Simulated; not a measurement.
**Question.** LiIn in space group Fd-3m (No. 227; In on 8a, Li on 8b) is relaxed with the unnamed program at the r²SCAN level (PAW). What lattice parameters of the conventional cell result?

**Answer.** a = 6.825 Å.

The workflow started from an entry of the Crystallography Open Database (COD). Its standing as an ambient phase is unchecked. The cell was relaxed with r²SCAN under the symmetry of its start; its stability against distortions is not shown here.

Potentials: the later of the program's two PAW sets.
